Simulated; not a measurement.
**RaH₂, relaxed from a ThH2-type start to space group Fm-3m (read at 0.02 Å)**

Level of theory: DFT, PBE, scalar-relativistic, no spin polarisation; plane waves to 600 eV with PAW datasets, Γ-centred 8×8×8 mesh, 0.05 eV Gaussian smearing; PAW files: the program's generated set soft_2.

Space group I4/mmm (No. 139). a = 4.635 Å, b = 4.635 Å, c = 6.547 Å, α = 90.00°, β = 90.00°, γ = 90.00°
```tsv
atom	site	symmetry	x	y	z
Ra	2a	4/mmm	0.0000	0.0000	0.0000
H	4d	-4m2	0.0000	0.5000	0.2500
```

The start was a prototype's sites filled with these elements, not a measured cell.

The cell above was scaled in volume, and shape and atoms were relaxed at each volume within its symmetry. Energies are counted from the cell above.

The cell is relaxed to zero pressure at this level.

| V (Å³/atom) | ΔE (meV/atom) | P from the stress (GPa) |
| --- | --- | --- |
| 22.155 | 5.96 | 1.57 |
| 22.507 | 3.05 | 1.09 |
| 22.976 | 0.71 | 0.51 |
| 23.445 | 0.00 | -0.02 |
| 23.914 | 0.76 | -0.50 |
| 24.383 | 2.86 | -0.93 |
| 25.086 | 8.27 | -1.52 |
| 25.789 | 16.06 | -2.02 |

Do the energies and the pressures agree? Compare −ΔE/ΔV between neighbouring points (1 meV/Å³ = 0.1602 GPa) with the mean of their pressures.

| interval (Å³/atom) | −ΔE/ΔV (GPa) | mean P (GPa) |
| --- | --- | --- |
| 22.16 to 22.51 | 1.3 | 1.3 |
| 22.51 to 22.98 | 0.8 | 0.8 |
| 22.98 to 23.44 | 0.2 | 0.2 |
| 23.44 to 23.91 | -0.3 | -0.3 |
| 23.91 to 24.38 | -0.7 | -0.7 |
| 24.38 to 25.09 | -1.2 | -1.2 |
| 25.09 to 25.79 | -1.8 | -1.8 |
They differ by 0.01 GPa at most.

What do the two routes give for V0, B0 and B0′?

A third-order Birch–Murnaghan fit of the energies: V0 = 23.43 Å³/atom, B0 = 25 GPa, B0′ = 3.7. A polynomial of P in ln V, with B = −dP/d ln V at P = 0: V0 = 23.43 Å³/atom, B0 = 25 GPa, B0′ = 3.7.

B0·V0 = 25.2 GPa × 23.43 Å³ = 3.69 eV/atom sets the scale: near the minimum ΔE ≈ ½ B0 V0 x², with x = V/V0 − 1, and a pressure of 0.25 GPa squeezes the volume by about 1 %. At the ends of the curve: x = −5.4 % predicts 5.5 meV/atom and the run gives 6.0; x = +10.1 % predicts 18.7 meV/atom and the run gives 16.1. The lopsidedness is anharmonic: atoms resist being pushed together more than being pulled apart.

 Spin–orbit coupling, which matters for such heavy elements, is left out.

Wall time of the runs with 3 atoms in the input, where recorded: PBE fixed-volume relaxation (7 runs), 8.4 to 9.8 s each; PBE single point, 24 s. They ran on 2 threads of Arm Neoverse V1. Launch command: `dft run input.yaml --threads 2 --pin off --max-ram 3072MiB --backend cpu --events-out ev --progress --plain --runs-dir out`. The times give a sense of scale, and aren't a controlled comparison. The hosts were shared, so the times are rough. The program was a development build.
